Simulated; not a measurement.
BaO:
```
BaO
1.0
    0.00000     2.76562     2.76562
    2.76562     0.00000     2.76562
    2.76562     2.76562     0.00000
Ba O
1 1
Direct
  0.00000   0.00000   0.00000
  0.50000   0.50000   0.50000
```

Relaxed with HSE06. Special points in fractions of this cell's reciprocal vectors: Γ (0.000, 0.000, 0.000); X (0.500, 0.000, 0.500); U (0.625, 0.250, 0.625); K (0.375, 0.375, 0.750); L (0.500, 0.500, 0.500); W (0.500, 0.250, 0.750).

**Question.** List the band energies nearest the valence-band maximum at these points for plane-wave PAW HSE06.

**Answer.** In eV from the valence-band maximum; about four levels below and three above (degenerate sets whole), none deeper than 8.9 eV; points with the same levels are listed once.

```csv
k,below,above
Γ,-0.51 -0.51 -0.51,4.95 6.16 6.16 6.16
X,-0.25 -0.25 0.00,3.30 7.53 10.32
U,-1.01 -0.84 -0.16,4.74 7.94 8.61
L,-2.09 -1.61 -1.61,6.40 8.81 8.81
W,-1.48 -0.23 -0.23,5.95 5.95 8.45
```

Space group Fm-3m (rock salt). Symmetry was held in the HSE06 relaxation. The hybrid was solved on a coarse mesh, the path and, where they were found, the r²SCAN edge points; its band edges are the extreme levels among these. Spin–orbit coupling is left out wherever it is not named.

Potentials: the later of the program's two PAW sets.
